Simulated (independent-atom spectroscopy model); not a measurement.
Calculated: angle-resolved photoelectron peak ratio of a uniform film on a substrate, with effective attenuation lengths from TPP-2M inelastic mean free paths (nominal band gaps) corrected for elastic scattering by the single-scattering albedo, Dirac-Hartree-Slater cross sections, magic-angle geometry in the dipole approximation. Angles are from the surface normal. Film ZnO (5.41 g/cm³) on Al₂O₃ (3.95 g/cm³), photon energy 1486.7 eV, peaks Zn 2p3/2 (film) and Al 2s (substrate).

Attenuation lengths: 0.893 nm for the film peak in the film, 2.17 nm for the substrate peak in the film and 2.81 nm in the substrate.

Q: The model is R = R∞·[1 − exp(−d/(L_f cos θ))]/exp(−d/(L_s cos θ)), with L_f and L_s the lengths of the film and substrate peaks in the film, and R∞ = 6.828 the ratio of the two bulk signals. How thick is the film?

```
emission angle (°)  film/substrate ratio
                 0                  4.40
                10                  4.47
                20                  4.68
                30                  5.07
                40                  5.72
                45                  6.19
                50                  6.80
                55                  7.62
```

A: d = 0.60 nm. At normal emission 1 − exp(−d/L_f) = 0.489 and exp(−d/L_s) = 0.759, which gives R ≈ 4.40.
